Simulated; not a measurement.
## antifluorite-structured Cm2Te

Level of theory: DFT, PBEsol, scalar-relativistic, collinear spin; plane waves to 420 eV with PAW datasets, Γ-centred 8×8×8 mesh, 0.05 eV Gaussian smearing; PAW files: the program's generated set soft_2.

```
Cm Te
1.0
     0.00000    3.61321    3.61321
     3.61321    0.00000    3.61321
     3.61321    3.61321    0.00000
Cm Te
2 1
Direct
  0.25000 0.25000 0.25000
  0.75000 0.75000 0.75000
  0.00000 0.00000 0.00000
```

This is a trial structure made by placing the elements on a prototype's sites, so it needn't be the stable form.

Magnetic state: ferromagnetic, site spin moments Cm 7.03 μB.

Question: Which orbitals carry the states at the Fermi level, and how many states are there?

Answer: Within 0.1 eV of it: Cm 5f 57 %, Cm 6d 32 %, Cm 7s 8 % (shares among the projected shells). The Fermi level sits on a steep edge: the density of states is 2.0, 8.3 and 12.4 states/eV per cell at −0.1, 0 and +0.1 eV.

Density of states (tetrahedra, averaged over 0.3 eV; states/eV per cell of 3 atoms; energy in eV from the Fermi level; projections on Löwdin-orthogonalised atomic orbitals, summed over sites):

| E | total | Cm 5f up | Cm 5f down | Cm 6d up | Cm 6d down | Te 5p | Cm 7s |
| --- | --- | --- | --- | --- | --- | --- | --- |
| -5.80 | 0.7 | 0.0 | 0.0 | 0.2 | 0.0 | 0.3 | 0.1 |
| -5.50 | 2.1 | 0.1 | 0.0 | 0.4 | 0.0 | 1.0 | 0.4 |
| -5.20 | 1.0 | 0.0 | 0.0 | 0.1 | 0.1 | 0.5 | 0.2 |
| -4.90 | 3.1 | 0.2 | 0.0 | 0.4 | 0.3 | 1.7 | 0.4 |
| -4.60 | 4.4 | 0.6 | 0.0 | 0.8 | 0.2 | 2.4 | 0.3 |
| -4.30 | 3.0 | 0.6 | 0.0 | 0.2 | 0.3 | 1.7 | 0.1 |
| -4.00 | 2.9 | 0.0 | 0.1 | 0.0 | 0.7 | 1.9 | 0.1 |
| -3.70 | 1.9 | 0.0 | 0.1 | 0.0 | 0.4 | 1.4 | 0.0 |
| -3.40 | 29.0 | 27.9 | 0.0 | 0.3 | 0.1 | 0.5 | 0.1 |
| -3.10 | 16.9 | 15.7 | 0.0 | 0.5 | 0.0 | 0.6 | 0.1 |
| -2.80 | 1.3 | 0.9 | 0.0 | 0.1 | 0.0 | 0.3 | 0.0 |
| -2.50 | 0.0 | 0.0 | 0.0 | 0.0 | 0.0 | 0.0 | 0.0 |
| -2.20 | 0.0 | 0.0 | 0.0 | 0.0 | 0.0 | 0.0 | 0.0 |
| -1.90 | 0.0 | 0.0 | 0.0 | 0.0 | 0.0 | 0.0 | 0.0 |
| -1.60 | 0.4 | 0.0 | 0.0 | 0.3 | 0.0 | 0.0 | 0.0 |
| -1.30 | 1.8 | 0.0 | 0.0 | 1.6 | 0.0 | 0.0 | 0.1 |
| -1.00 | 2.1 | 0.0 | 0.0 | 1.8 | 0.0 | 0.1 | 0.1 |
| -0.70 | 2.9 | 0.0 | 0.1 | 1.5 | 0.8 | 0.1 | 0.1 |
| -0.40 | 3.7 | 0.0 | 0.6 | 1.4 | 0.9 | 0.2 | 0.3 |
| -0.10 | 4.2 | 0.0 | 1.7 | 0.8 | 0.9 | 0.1 | 0.5 |
| 0.20 | 9.5 | 0.0 | 7.0 | 0.5 | 1.1 | 0.1 | 0.5 |
| 0.50 | 27.2 | 0.0 | 24.5 | 0.9 | 1.2 | 0.2 | 0.2 |
| 0.80 | 10.8 | 0.0 | 8.7 | 0.8 | 0.8 | 0.1 | 0.2 |
| 1.10 | 3.8 | 0.0 | 1.1 | 1.1 | 1.1 | 0.1 | 0.2 |
| 1.40 | 4.2 | 0.0 | 0.6 | 1.8 | 1.0 | 0.2 | 0.3 |
| 1.70 | 3.8 | 0.0 | 0.6 | 1.4 | 0.9 | 0.2 | 0.5 |
| 2.00 | 3.3 | 0.0 | 0.2 | 1.5 | 0.8 | 0.1 | 0.3 |
| 2.30 | 3.8 | 0.0 | 0.2 | 1.8 | 0.8 | 0.2 | 0.4 |
| 2.60 | 2.5 | 0.0 | 0.1 | 0.8 | 1.1 | 0.1 | 0.2 |
| 2.90 | 3.9 | 0.0 | 0.2 | 1.0 | 1.9 | 0.1 | 0.3 |
| 3.20 | 3.5 | 0.0 | 0.1 | 1.2 | 1.2 | 0.2 | 0.3 |
| 3.50 | 3.5 | 0.0 | 0.1 | 0.9 | 1.4 | 0.2 | 0.4 |
| 3.80 | 3.1 | 0.0 | 0.1 | 0.5 | 1.5 | 0.2 | 0.3 |
| 4.10 | 2.5 | 0.0 | 0.0 | 0.9 | 0.8 | 0.2 | 0.2 |
| 4.40 | 3.0 | 0.0 | 0.0 | 0.7 | 1.2 | 0.3 | 0.2 |
| 4.70 | 2.9 | 0.0 | 0.0 | 0.6 | 1.1 | 0.4 | 0.2 |
| 5.00 | 2.1 | 0.0 | 0.0 | 0.5 | 0.8 | 0.3 | 0.2 |

Without a U the 5f levels of Cm lie too near the Fermi level, so their share of the states there, and what hangs on it, is overstated. For elements this heavy, spin–orbit coupling would shift levels and gaps; it isn't included here. The run wasn't fully tested for a lower electronic state. Site moments are of spin, integrated over atomic spheres. Only parallel moments were tried, so the real magnetic order may be another.

The run behind this (3 atoms in its input, 2 SCF iterations) took 22 s on 4 threads (processor not recorded). The program was a development build.
